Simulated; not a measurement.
Here is the system:

GeSe:
Space group Fm-3m (No. 225); a = 5.623 Å, b = 5.623 Å, c = 5.623 Å, α = 90.00°, β = 90.00°, γ = 90.00°

```csv
atom,site,symmetry,x,y,z
Se,4a,m-3m,0.0000,0.0000,0.0000
Ge,4b,m-3m,0.5000,0.5000,0.5000
```
(The calculation used a cell of 2 atoms; values per cell refer to that cell.)

This is the HSE06-relaxed structure.

All from plane-wave PAW HSE06, unless another level is named. Give the Bader charges.

Se -0.79, Ge +0.79 e.

A made-up cell: these elements were put on the sites of a structure type; the Crystallography Open Database copy checked does not list it. It is not the phase usual at ambient conditions (space group No. 62). The cell was relaxed with HSE06 under the symmetry of its start; whether a distortion lowers the energy is not shown.

Potentials: the later of the program's two PAW sets.
